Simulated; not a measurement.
GeO2 (rutile, P4_2/mnm) under volume change, DFT-HSE06 with PAW potentials, shape and atoms relaxed at each volume.

```csv
V (Å³/atom),E − E(relaxed) (meV/atom),P (GPa),gap on the k-mesh (eV)
8.437,70.6,29.90,5.22
8.715,29.3,18.06,4.70
8.993,6.8,8.14,4.23
9.271,0.0,0.00,3.82
9.549,5.9,-6.60,3.46
9.827,22.1,-11.76,3.17
10.106,46.0,-15.57,2.96
```

What does a third-order Birch–Murnaghan fit give for V₀, B₀ and B′?

V₀ = 9.27 Å³/atom, B₀ = 239 GPa, B′ = 6.1.

How does the gap respond to pressure near equilibrium?

It widens under compression: the change in gap over the change in pressure between the rows at 8.993 and 9.549 Å³/atom gives dE_g/dP ≈ 52 meV/GPa (for the gap sampled on this mesh).

Symmetry was held in the HSE06 relaxation. Scalar-relativistic: spin–orbit coupling is off unless named, which matters more the heavier the elements.

Potentials: the later of the program's two PAW sets.
